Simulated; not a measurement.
Task: LaNiO$_{3}$ in space group R-3c (No. 167; La on 6a, Ni on 6b, O on 18e) is relaxed with PBEsol in a plane-wave PAW code. What lattice parameters of the conventional cell result?

Result: a = 5.407 Å, c = 12.948 Å.

Task: Give the free coordinates with the occupied sites.

Result: In one choice of origin and axes:

| atom | site | symmetry | x | y | z |
|---|---|---|---|---|---|
| La | 6a | 32 | 0.0000 | 0.0000 | 0.2500 |
| Ni | 6b | -3. | 0.0000 | 0.0000 | 0.0000 |
| O | 18e | .2 | 0.5479 | 0.5479 | 0.2500 |

Task: Is it a metal or does it have a gap at this level?

Result: No gap at this level.

The first step of the workflow began from a Materials Project structure, measured or hypothetical; the Crystallography Open Database files this formula in space group No. 167, but the cells were not matched. Whether it is the stable phase at ambient conditions was not checked. Symmetry was held in the PBEsol relaxation; of distortions, only those at the zone centre were tested. The workflow began spin-polarised and lost its moments. No Hubbard U is applied. The compound may be a true metal, but semilocal functionals without U, or a wrong spin order, can also close a gap. Scalar-relativistic: spin–orbit coupling is off unless named, which matters more the heavier the elements.

Potentials: the later of the program's two PAW sets.
